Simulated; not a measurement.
A starting guess for MoHS$_{2}$:

```
CELL_PARAMETERS angstrom
      3.17000     0.00000     0.00000
     -1.58500     2.74530     0.00000
      0.00000     0.00000    13.19408
ATOMIC_POSITIONS crystal
  S  0.66667 0.33333 0.00000
  Mo 0.33333 0.66667 0.12115
  S  0.66667 0.33333 0.24231
  H  0.66667 0.33333 0.34993
  S  0.33333 0.66667 0.50000
  Mo 0.66667 0.33333 0.62115
  S  0.33333 0.66667 0.74231
  H  0.33333 0.66667 0.84993
```

**Question.** What pressure and largest force component does plane-wave PAW r²SCAN+D4 find here?

**Answer.** 0.4 GPa and 0.24 eV/Å.

**Question.** Cell and atoms are relaxed under the start's symmetry. What changes?

**Answer.** The volume grows by 2.1 % and the energy changes by -11 meV/atom; space group P6_3mc. Structure at the end of this first relaxation, on a 12×12×3 k-mesh:
```
CELL_PARAMETERS angstrom
      3.26553     0.00000     0.00000
     -1.63276     2.82803     0.00000
      0.00000     0.00000    12.69995
ATOMIC_POSITIONS crystal
  S  0.66667 0.33333 0.00016
  Mo 0.33333 0.66667 0.12287
  S  0.66667 0.33333 0.24016
  H  0.66667 0.33333 0.35021
  S  0.33333 0.66667 0.50016
  Mo 0.66667 0.33333 0.62287
  S  0.33333 0.66667 0.74016
  H  0.33333 0.66667 0.85021
```

A made-up cell: hydrogen was put between the layers of 2H-MoS$_{2}$, one H per Mo, each H bound to a sulfur; neither database checked (COD, Materials Project) lists it. Whether it is the stable phase at ambient conditions was not checked. The r²SCAN+D4 relaxation kept the symmetry of its start; whether a distortion lowers the energy is not shown. No spin polarisation was allowed.

Potentials: the later of the program's two PAW sets.
